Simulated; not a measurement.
InI (space group Cmcm)

```yaml
crystal:
  lattice:
    - [2.37114, -6.23074, 0.00000]
    - [2.37114, 6.23074, 0.00000]
    - [0.00000, 0.00000, 4.68671]
  atoms:
    - { symbol: In, position: [0.40219, 0.59781, 0.75000] }
    - { symbol: In, position: [0.59781, 0.40219, 0.25000] }
    - { symbol: I, position: [0.14513, 0.85487, 0.75000] }
    - { symbol: I, position: [0.85487, 0.14513, 0.25000] }
```

Equation-of-state scan: isotropic scaling of the cell above, V₀ being its volume. The atoms relax within the cell's symmetry.

Calculation: PBEsol (plane waves to 420 eV, PAW, scalar-relativistic). k mesh 8×8×7 (Γ-centred), Fermi-Dirac smearing 0.05 eV. Energies are smeared free energies. Stress and pressure are positive under compression. With the shape held, the modulus is that of even scaling; a crystal free to change shape is softer. InI was relaxed with its symmetry unable to fall. Spin-orbit coupling is left out, though I is heavy. The zero of ΔE is the relaxed starting cell.

```csv
V (Å³/atom),ΔE (meV/atom)
32.543,9.5
33.063,5.2
33.582,withheld
34.101,0.5
34.621,0.0
35.140,0.5
35.659,1.9
36.179,4.1
36.698,7.1
```

Task: Fit a third-order Birch-Murnaghan form (E₀, V₀, B₀, B₀′ free) to the given rows and predict ΔE at V = 33.582.

Result: Least squares on the 8 given rows: ΔE = E₀ + (9V₀B₀/16)·y²·[2 + (B₀′ − 4)y], y = (V₀/V)^(2/3) − 1, with V₀ = 34.627 Å³/atom, B₀ = 21.04 GPa (160.2 GPa = 1 eV/Å³; the term in eV is multiplied by 1000), B₀′ = 6.04, E₀ = 0.00 meV/atom; root-mean-square residual 0.02 meV/atom. At 33.582 the fit gives 2.2 meV/atom; the calculation gives 2.2 meV/atom, the same to the digits shown. For the pressure the fit gives 0.71 GPa against the computed 0.71 GPa.

(A scan under strain: stresses follow from slopes of the energy per volume, elastic moduli from its curvatures.)
